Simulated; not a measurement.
**Notes on TePbC₄**

```yaml
crystal:
  lattice:
    - [0.00000, 4.96568, 0.00000]
    - [5.43453, 0.00000, 0.00000]
    - [-1.70892, 2.48284, -5.95976]
  atoms:
    - { symbol: Pb, position: [0.74139, 0.25000, 0.00000] }
    - { symbol: Pb, position: [0.25861, 0.75000, 0.00000] }
    - { symbol: Te, position: [0.00000, 0.50000, 0.50000] }
    - { symbol: Te, position: [0.50000, 0.00000, 0.50000] }
    - { symbol: C, position: [0.01440, 0.43920, 0.20680] }
    - { symbol: C, position: [0.22120, 0.06080, 0.79320] }
    - { symbol: C, position: [0.98560, 0.56080, 0.79320] }
    - { symbol: C, position: [0.77880, 0.93920, 0.20680] }
    - { symbol: C, position: [0.74760, 0.82550, 0.60560] }
    - { symbol: C, position: [0.35320, 0.67450, 0.39440] }
    - { symbol: C, position: [0.25240, 0.17450, 0.39440] }
    - { symbol: C, position: [0.64680, 0.32550, 0.60560] }
```

Method: r2SCAN, no spin polarisation; PAW, plane waves to 500 eV, 5×5×5 Γ-centred mesh, fermi-dirac occupations (width 0.0533 eV), atoms fixed.

**Question.** What does the stress say?

**Answer.** The pressure is 34.2 GPa (compression positive), so with the atoms held at these fractions the cell would first expand; the forces are large, so a full relaxation may end otherwise. The principal stresses 26.3, 32.0, 44.3 GPa differ, so its shape would change too.

**Question.** Describe some of the short contacts.

**Answer.** Te–C at 1.87 Å: least valence density 1.18 e/Å³ and ELF 0.62 there. Pb–C at 2.34 Å: least valence density 0.50 e/Å³ and ELF 0.35 there. Both are smooth PAW fields, read partly inside the augmentation spheres.

**Question.** What happens at the Fermi level?

**Answer.** It is a metal, with about 7.4 states/eV a cell as the mean within 0.25 eV of the Fermi level, mostly C p (86 %).

**Question.** Which atom feels the largest force, and which way?

**Answer.** The largest is on C7 (and as large on other atoms): 5.80 eV/Å, components (-0.83, 1.86, -5.43). It makes 177° with the line to a nearest neighbour, Te3 at 1.87 Å, pointing away from it.

Origin: a known structure type with other elements, at an estimated volume, so it need not be a known compound. Caveats: many states at the Fermi level without spin polarisation, so a magnetic state may lie lower; atoms or cell far from equilibrium.

Time and hardware: the run behind this (12 atoms in its input) took 3.4 min of wall time on one thread (processor not recorded). The program was a development build.
